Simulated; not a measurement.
# BiSb: reading a single point

```
Bi Sb
1.0
     3.92192    0.00000    0.00000
     0.00000    3.92192    0.00000
     0.00000    0.00000    3.92192
Bi Sb
1 1
Direct
  0.00000 0.00000 0.00000
  0.50000 0.50000 0.50000
```

Method: r2SCAN, no spin polarisation; PAW, plane waves to 500 eV, 9×9×9 Γ-centred mesh, fermi-dirac occupations (width 0.0197 eV), atoms fixed.

**At the Fermi level.** It is a metal, with about 1.5 states/eV a cell as the mean within 0.25 eV of the Fermi level, mostly Sb p (57 %) and Bi p (36 %).
**Formation energy.** 0.29 eV an atom against the elements' usual phases (free molecules for gases, crystals otherwise, with no correction for O₂ or N₂), so at this geometry it isn't bound against them. Relaxing would lower it.
**Stress.** The pressure is -2.1 GPa (compression positive), so with the atoms held at these fractions the cell would first shrink.
**Charges.** Bader charges in e: Bi +0.23, Sb -0.23. In the mean Bi gives up most and Sb takes most.
**Contacts.** Bi–Sb at 3.40 Å: least valence density 0.16 e/Å³ and ELF 0.37 there. Bi–Bi at 3.92 Å: least valence density 0.07 e/Å³ and ELF 0.09 there. Sb–Sb at 3.92 Å: least valence density 0.07 e/Å³ and ELF 0.10 there. These are pseudo-fields; inside the PAW spheres they differ from the all-electron ones.

Origin: a known structure type with other elements, at an estimated volume, so it need not be a known compound.

The run behind this (2 atoms in its input) took 37 s of wall time on one thread (processor not recorded). Launch command: `dft run input.yaml --threads 1 --pin off --max-ram 2560MiB --backend cpu --events-out ev --progress --plain --runs-dir out`. The program was a development build.
